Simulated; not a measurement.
**SiNO$_{3}$: input and output**

Input file of the program:

```yaml
crystal:
  lattice:
    - [3.53035, 0.0, 0.0]
    - [0.0, 3.53035, 0.0]
    - [0.0, 0.0, 3.53035]
  atoms:
    - { symbol: "N", position: [0.5, 0.5, 0.5] }
    - { symbol: Si, position: [0.0, 0.0, 0.0] }
    - { symbol: O, position: [0.0, 0.5, 0.5] }
    - { symbol: O, position: [0.5, 0.0, 0.5] }
    - { symbol: O, position: [0.5, 0.5, 0.0] }
  symmetry: { tolerance: 0.0003 }
kpoints:
  mp_grid: { grid: [10, 10, 10], shift: [0, 0, 0] }
  band_path:
    path:
      - [0.0, 0.0, 0.0]
      - [0.0, 0.5, 0.0]
      - [0.5, 0.5, 0.0]
      - [0.0, 0.0, 0.0]
      - [0.5, 0.5, 0.5]
      - [0.0, 0.5, 0.0]
      - [0.5, 0.5, 0.5]
      - [0.5, 0.5, 0.0]
    npoints: 8
magnetization:
  spin_polarized: false
scf:
  occupations: { method: fermi_dirac }
  lower_state_search: "off"
  max_iter: 200
hamiltonian:
  pseudopotentials: { kind: paw }
  xc: pbe
basis:
  ecutwfc: 420
  fft_grid_basis: typed
output:
  forces: true
  stress: true
  eigenvalues: true
  bader: true
  populations: true
  elf: true
  write_potential: true
  volumetric_format: npy
  dos:
    e_range: [-12, 8]
    de: 0.05
    projected: { site_lists: { "N": ["N"], O: [O], Si: [Si] } }
checkpoint:
  read: saved_state
```

The saved state is an earlier solution for the same cell, perhaps on another mesh. 

Excerpt of what it printed:

```
SCF iter   1: F=—  Δρ=7.37e-3  dr2=8.05e-3
SCF iter   2: F=—  Δρ=2.68e-3  dr2=8.28e-4
SCF iter   3: F=—  Δρ=4.16e-4  dr2=3.83e-5
SCF iter   4: F=—  Δρ=7.67e-5  dr2=2.60e-6
SCF iter   5: F=-2709.4812 eV  Δρ=7.87e-6  dr2=1.72e-8
SCF iter   6: F=-2709.4812 eV  Δρ=2.09e-6  dr2=8.97e-10
Free energy (F): -2709.4812 eV
Harris-Foulkes:  -2709.4812 eV  (|F-HF|=3.62e-10)
Internal energy: -2709.4250 eV  (E = F + TS)
E sigma→0 (E₀):  -2709.4531 eV
Entropy (-TS):   -0.0562 eV (-11.246 meV/atom)
Fermi energy:    8.1638 eV
--- Per-component energies (eV) ---
  E_band       = 10.3316
  E_kinetic    = 673.6334
  E_local      = -1181.0042  (includes V_loc(G=0)·N_el)
  E_nonlocal   = 215.8483
  E_hartree    = 410.4038
  E_xc         = -331.5745
  E_vxc        = -399.0502  (∫ρ·V_xc dr)
  E_paw        = -1106.2494  (= ΣΔE_a)
  E_vpaw       = -119.9105  (= ΣTr[D̂ρ^β])
  E_aug_tail   = 0.0068  (compensation charges beyond the density's cutoff)
  E_ewald      = -1390.4892
  E_smearing   = -0.0562  (= −TS)
--- Stress (GPa, compression-positive) ---
       -4.1283       0.0000       0.0000
        0.0000      -4.1283       0.0000
        0.0000       0.0000      -4.1283
  P = ⅓ Tr σ = -4.1283 GPa (-41.283 kbar)
--- Löwdin populations: 5 sites ---
  site symbol       q [e]
     0      N      4.7057
     1     Si      3.0102
     2      O      6.3785
     3      O      6.3785
     4      O      6.3785
  spilling = 0.0055 (of n_electrons = 27.0000)
--- Bader charges: 5 sites ---
  site symbol  charge [e]  shift [e]
     0      N      0.3733     0.0008
     1     Si      1.6022     0.0021
     2      O     -0.6585     0.0010
     3      O     -0.6585     0.0010
     4      O     -0.6585     0.0010
```

Origin: a known structure type with other elements, at an estimated volume, so it need not be a known compound. Caveats: many states at the Fermi level without spin polarisation, so a magnetic state may lie lower.

Timing: the run behind this (5 atoms in its input) took 27 s (wall time) on one thread (processor not recorded). The program was a development build.
